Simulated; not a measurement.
Starting cell, Al$_{2}$Cu (Al2Cu type, space group I4/mcm):

```xyz
6
Lattice="-3.0010 3.0010 2.4072 3.0010 -3.0010 2.4072 3.0010 3.0010 -2.4072" Properties=species:S:1:pos:R:3 pbc="T T T"
Al     0.9539     3.9549     0.0000
Al     0.9539     2.0471     2.4072
Al     2.0471     0.9539     0.0000
Al     2.0471    -0.9539     2.4072
Cu     0.0000     0.0000     1.2036
Cu     0.0000     0.0000     3.6108
```

In each cell atom 1 (Al, nearest neighbour Cu at 2.559 Å; its periodic images, 4.8 Å or more away, move with it) moves by s·(0.800, -0.373, -0.470) (towards the nearest neighbour), the rest being held.

Method: PBEsol (plane waves to 420 eV, PAW, scalar-relativistic). k mesh 10×10×10 (Γ-centred), Fermi-Dirac smearing 0.05 eV. The energy includes the smearing's −TS. Stress and pressure are positive under compression. With partly filled bands, energies and forces of such displacements shift with the k mesh and the smearing. F∥ is the force on the atom along that direction. F⊥ is the part of the force across the line. Al2Cu is run without spin polarisation. Al2Cu was relaxed with its symmetry unable to fall. The PAW data are the program's earlier set. ΔE is measured from the undisplaced structure.

| s (Å) | ΔE (meV/cell) | P (GPa) | |F⊥| (eV/Å) | F∥ (eV/Å) |
|---|---|---|---|---|
| -0.260 | 192 | 1.0 | 0.322 | 1.466 |
| -0.208 | 123 | 0.6 | 0.230 | 1.170 |
| -0.156 | 70 | 0.3 | 0.155 | 0.881 |
| -0.104 | 32 | 0.1 | 0.094 | 0.595 |
| -0.052 | 8 | 0.0 | 0.043 | 0.305 |
| 0.000 | 0 | 0.0 | 0.014 | 0.004 |
| 0.052 | 8 | 0.0 | 0.050 | -0.313 |
| 0.104 | 33 | 0.2 | 0.091 | -0.655 |
| 0.156 | 77 | 0.5 | 0.133 | -1.029 |
| 0.208 | 141 | 0.9 | 0.178 | -1.443 |
| 0.260 | 228 | 1.4 | 0.226 | -1.907 |

Derived quantities:

| Quantity | Result |
|---|---|
| Energy at s = 0.260 Å | 228 meV/cell |
| Force along the line at s = -0.260 Å | 1.47 eV/Å |
| Symmetry of the curve | not even: the positive side lies higher at ±0.260 Å |
| Shape of the curve | a single well with its minimum at or next to zero displacement |
| Force constant k = d²E/ds² at s = 0 (finite differences) | 5.92 eV/Å² |
| Harmonic estimate at the end of the scan | ½ks² = 200 meV/cell against the computed 228 meV/cell, so the well is stiffer than harmonic there |

The 11 points together took around 30 core-minutes (rough).

(A displaced cell: forces are minus the slopes of the energy, force constants its curvatures, and phonons follow from these.)
